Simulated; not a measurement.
The relaxed structure here is a generated cell of WSe2: the first start was made by placing the elements on the sites of a structure type, and the end was not matched to a known phase here, so it may be hypothetical. Known forms of WSe2 include space group No. 194.

The end point of a relaxation of WSe2. Space group P4₂/mnm (No. 136), rutile type. Calculation: r2SCAN (plane waves to 500 eV, PAW, scalar-relativistic).

```xyz
6
Lattice="6.1437 0.0000 0.0000 0.0000 6.1437 0.0000 0.0000 0.0000 3.4018" Properties=species:S:1:pos:R:3 pbc="T T T"
W      3.0719     3.0719     1.7009
W      0.0000     0.0000     0.0000
Se     4.8373     4.8373     1.7009
Se     1.7654     4.3783     0.0000
Se     4.3783     1.7654     0.0000
Se     1.3065     1.3065     1.7009
```

- Volume per atom = 21.40 Å³
- Density = 8.84 g/cm³
- Band gap = no gap (metallic)
- Density of states at the Fermi level = about 0.63 states/eV/atom (0.05 eV Fermi–Dirac broadening, 8×8×14 k-mesh)
- Shortest distances = Se–W 2.50 Å; W–W 3.40 Å; Se–Se 3.40 Å
- k-mesh = 8×8×14

Band energies at high-symmetry points (eV from the Fermi level; labels of this space group; no spin-orbit coupling), from −5 eV up to 4.4 eV:

| point | energies |
|---|---|
| Γ | -4.48 -4.48 -3.83 -3.83 -2.11 -1.94 -1.83 -1.34 -0.84 -0.84 -0.33 -0.33 -0.06 0.48 1.78 2.22 4.14 |
| X | -4.92 -4.92 -4.59 -4.59 -3.76 -3.76 -1.83 -1.83 -1.76 -1.76 -0.85 -0.85 0.94 0.94 1.12 1.12 3.78 3.78 4.09 4.09 |
| M | -3.95 -3.95 -3.92 -3.92 -3.88 -3.88 -2.41 -2.41 -2.02 -2.02 -1.00 -1.00 -0.31 -0.31 2.14 2.14 2.72 2.72 |
| Z | -4.71 -4.71 -3.44 -3.44 -2.88 -2.88 0.57 0.57 1.22 1.22 1.64 1.64 2.08 2.08 |
| R | -3.67 -3.67 -3.58 -3.58 -1.75 -1.75 -1.42 -1.42 1.56 1.56 1.67 1.67 2.22 2.22 |
| A | -4.74 -4.74 -4.66 -4.66 -2.54 -2.54 -1.72 -1.72 0.06 0.06 0.21 0.21 1.60 1.60 3.39 3.39 3.97 3.97 |

No spin polarisation in the result.

The run could not lower the symmetry of its start; a shaken copy of this end point relaxes with r2SCAN to Pnnm (No. 58), 0.08 eV/atom lower.
